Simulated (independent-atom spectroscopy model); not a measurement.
Simulated for a thin foil from relativistic binary-encounter-Bethe cross sections with tabulated yields, Coster-Kronig feeding and branching; no absorption or detector response. Only a fixed set of main lines is modelled (Kα, Kβ; from Sc Lℓ, Lη, Lα, Lβ1-4,6,15, Lγ1-3; from Gd Mα and Mβ, which are rough), and Siegbahn partners within 80 eV are merged at their weighted mean. Lines under 0.5 % are left out. Conditions: 80 keV beam, spectrum up to 40 keV.

**Question.** Every element of the compound shows at least one peak. Which elements are present, and in what ratio?

```
energy (keV)  relative intensity
       0.277                49.9
       1.522               100.0
       1.570                25.8
       6.545                 2.2
       7.411                49.9
       7.580                0.55
       8.313                 4.0
       8.402                20.5
       8.456                0.52
       8.537                 5.3
       8.757                 8.5
       9.780                 3.6
      10.121                 2.3
```

In this model the signal per atom, relative to the largest, is 0.249 for the peak at 0.277, 1.00 for the peak at 1.522.

**Answer.** YbC₂. Assignments: 0.277 C Kα1,2, 1.522 Yb Mα1,2, 1.570 Yb Mβ, 6.545 Yb Lℓ, 7.411 Yb Lα1,2, 7.580 Yb Lη, 8.313 Yb Lβ4, 8.402 Yb Lβ1, 8.456 Yb Lβ6, 8.537 Yb Lβ3, 8.757 Yb Lβ2,15, 9.780 Yb Lγ1, 10.121 Yb Lγ2,3. Intensity over signal per atom gives C 49.9/0.249 ≈ 200, Yb 100.0/1.00 ≈ 100, in the ratio 2 : 1.
